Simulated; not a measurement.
BeNi (CsCl type, Pm-3m) at seven volumes, PBEsol (plane waves, PAW), scaled uniformly. One row is withheld.

```json
[
 {"V (Å³/atom)": "7.844", "P (GPa)": "22.69"},
 {"V (Å³/atom)": "8.102", "P (GPa)": "13.91"},
 {"V (Å³/atom)": "8.361", "P (GPa)": "?"},
 {"V (Å³/atom)": "8.620", "P (GPa)": "-0.01"},
 {"V (Å³/atom)": "8.878", "P (GPa)": "-5.50"},
 {"V (Å³/atom)": "9.137", "P (GPa)": "-10.20"},
 {"V (Å³/atom)": "9.395", "P (GPa)": "-14.22"}
]
```

**Question.** Fit the shown pressures and predict the withheld one.

**Answer.** P = (3/2)B₀(x^(7/2) − x^(5/2))[1 + (3/4)(B′ − 4)(x − 1)] with x = (V₀/V)^(2/3). Least squares on the six rows gives V₀ = 8.619 Å³/atom, B₀ = 198 GPa, B′ = 4.19. At V = 8.361, x = 1.0205 and P = 6.41 GPa. The run itself gave 6.40 GPa.

The workflow started from a Materials Project entry (that database holds measured and hypothetical structures alike); the Crystallography Open Database copy checked does not list it. Whether it is the stable phase at ambient conditions was not checked. The cell was relaxed with PBEsol under the symmetry of its start; of distortions, only those at the zone centre were tested. The run is not spin-polarised.

Potentials: the later of the program's two PAW sets.
